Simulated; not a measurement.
# zincblende-structured AcBi

Level of theory: DFT, PBE, scalar-relativistic, no spin polarisation; plane waves to 600 eV with PAW datasets, 8×8×8 k-mesh, Gaussian smearing of 0.05 eV. The datasets are the program's generated set soft_2.

```yaml
crystal:
  lattice:
    - [0.00000, 3.82719, 3.82719]
    - [3.82719, 0.00000, 3.82719]
    - [3.82719, 3.82719, 0.00000]
  atoms:
    - { symbol: Ac, position: [0.00000, 0.00000, 0.00000] }
    - { symbol: Bi, position: [0.25000, 0.25000, 0.25000] }
```

This is a trial structure made by placing the elements on a prototype's sites, so it needn't be the stable form.

The cell above was scaled in volume, its shape and atoms being fixed by the lattice's symmetry. Energies are counted from the cell above.

```json
{"V (Å³/atom)": "52.97", "ΔE (meV/atom)": "16.4", "P (GPa)": "1.8", "gap on the mesh (eV)": "0.92"}
{"V (Å³/atom)": "53.82", "ΔE (meV/atom)": "8.6", "P (GPa)": "1.2", "gap on the mesh (eV)": "0.91"}
{"V (Å³/atom)": "54.94", "ΔE (meV/atom)": "2.2", "P (GPa)": "0.6", "gap on the mesh (eV)": "0.90"}
{"V (Å³/atom)": "56.06", "ΔE (meV/atom)": "0.0", "P (GPa)": "0.0", "gap on the mesh (eV)": "0.89"}
{"V (Å³/atom)": "57.18", "ΔE (meV/atom)": "1.6", "P (GPa)": "-0.5", "gap on the mesh (eV)": "0.87"}
{"V (Å³/atom)": "58.30", "ΔE (meV/atom)": "6.7", "P (GPa)": "-1.0", "gap on the mesh (eV)": "0.86"}
{"V (Å³/atom)": "59.98", "ΔE (meV/atom)": "20.0", "P (GPa)": "-1.6", "gap on the mesh (eV)": "0.83"}
{"V (Å³/atom)": "61.66", "ΔE (meV/atom)": "39.3", "P (GPa)": "-2.1", "gap on the mesh (eV)": "0.80"}
```

**Question.** What do the points give for the equilibrium volume, the bulk modulus and its pressure derivative (third-order Birch–Murnaghan)?

**Answer.** V0 = 56.12 Å³/atom, B0 = 27 GPa, B0′ = 4.2.

B0·V0 = 27.1 GPa × 56.12 Å³ = 9.48 eV/atom sets the scale: near the minimum ΔE ≈ ½ B0 V0 x², with x = V/V0 − 1, and a pressure of 0.27 GPa squeezes the volume by about 1 %. At the ends of the curve: x = −5.6 % predicts 14.8 meV/atom and the run gives 16.4; x = +9.9 % predicts 46.3 meV/atom and the run gives 39.3. The curve is steeper than the parabola on the compressed side and flatter on the expanded side: the bulk modulus rises with pressure.

Semilocal functionals underestimate band gaps, commonly by a third or more. Spin–orbit coupling, which matters for such heavy elements, is left out.

Cost: 8 of the runs behind this (PBE single point; inputs of 2 atoms) needed 26 s to 1.8 min of wall time each (median 28 s), on 2 threads (processor not recorded). The program was a development build.
